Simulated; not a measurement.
With PBEsol in a plane-wave PAW code, Ag in the simple hexagonal structure (P6/mmm) relaxes to a = 2.780 Å, c = 2.705 Å.

Electronic character: metallic (no gap). Gap from PBEsol with spin–orbit coupling: none (metallic).

The bulk modulus is 99.9 GPa. The relaxed-ion elastic constants in GPa are C11 = 199, C12 = 96.6, C13 = 18.3, C33 = 236, C44 = -16.5.

The start of the workflow was typed in or built on a structure type; neither database checked (COD, Materials Project) lists it. It is not the phase usual at ambient conditions (space group No. 225). The cell was relaxed with PBEsol under the symmetry of its start. At this level the phase is mechanically unstable. No spin polarisation was allowed. As this level gives no gap, shear constants depend on the k-mesh and smearing (Fermi–Dirac, 0.1 eV here). Axis ratios of metals converge slowly with the k-mesh, so a and c are less sure than the volume. Scalar-relativistic: spin–orbit coupling is off unless named, which matters more the heavier the elements.

Potentials: the earlier of the program's two PAW sets. The files were generated under PBE; for other functionals the program regenerates the frozen cores, and for LDA and PBEsol the local potential too.
